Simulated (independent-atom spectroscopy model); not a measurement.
Dy₂Te₃: microprobe k-ratios

Material: Dy₂Te₃, density 6.686 g/cm³ (from a DFT-relaxed cell). Simulated microprobe data: single-scattering Monte Carlo (8000 tracks, Dirac elastic cross sections, Joy-Luo stopping), k-ratios against notional pure-element standards, absorption on the way out, no fluorescence or Coster-Kronig feeding. H to Be give no line.

Beam 20 keV at normal incidence, take-off angle 40°.

| line | mass share (%) | k-ratio | k / mass fraction | escaping fraction | mean depth (nm) |
| --- | --- | --- | --- | --- | --- |
| Dy Lα | 45.9 | 0.430 | 0.94 | 0.88 | 350 |
| Te Lα | 54.1 | 0.508 | 0.94 | 0.80 | 400 |

Run: 0.89 s of CPU time on 1 thread of Intel(R) Xeon(R) Processor @ 2.60GHz (shared host), peak memory 0.87 GiB. The time includes the standards where they had not yet been cached.
